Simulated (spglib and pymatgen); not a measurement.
```yaml
crystal:
  lattice:
    - [4.76599, 0.00000, 0.00000]
    - [0.00000, 4.76599, 0.00000]
    - [0.00000, 0.00000, 4.76599]
  atoms:
    - { symbol: Si, position: [0.16476, 0.33524, 0.66476] }
    - { symbol: Si, position: [0.33524, 0.66476, 0.16476] }
    - { symbol: Si, position: [0.66476, 0.16476, 0.33524] }
    - { symbol: Si, position: [0.83524, 0.83524, 0.83524] }
    - { symbol: Os, position: [0.87717, 0.62283, 0.37717] }
    - { symbol: Os, position: [0.62283, 0.37717, 0.87717] }
    - { symbol: Os, position: [0.37717, 0.87717, 0.62283] }
    - { symbol: Os, position: [0.12283, 0.12283, 0.12283] }
```

**Question.** Convert this structure to an XYZ file.

**Answer.** 
```xyz
8
Lattice="4.7660 0.0000 0.0000 0.0000 4.7660 0.0000 0.0000 0.0000 4.7660" Properties=species:S:1:pos:R:3 pbc="T T T"
Si     0.7852     1.5978     3.1682
Si     1.5978     3.1682     0.7852
Si     3.1682     0.7852     1.5978
Si     3.9807     3.9807     3.9807
Os     4.1806     2.9684     1.7976
Os     2.9684     1.7976     4.1806
Os     1.7976     4.1806     2.9684
Os     0.5854     0.5854     0.5854
```

The structure is the DFT-relaxed one (GGA, GGA+U or r2SCAN) of Materials Project entry mp-2488. (spglib and pymatgen; tolerance 0.01 Å.)
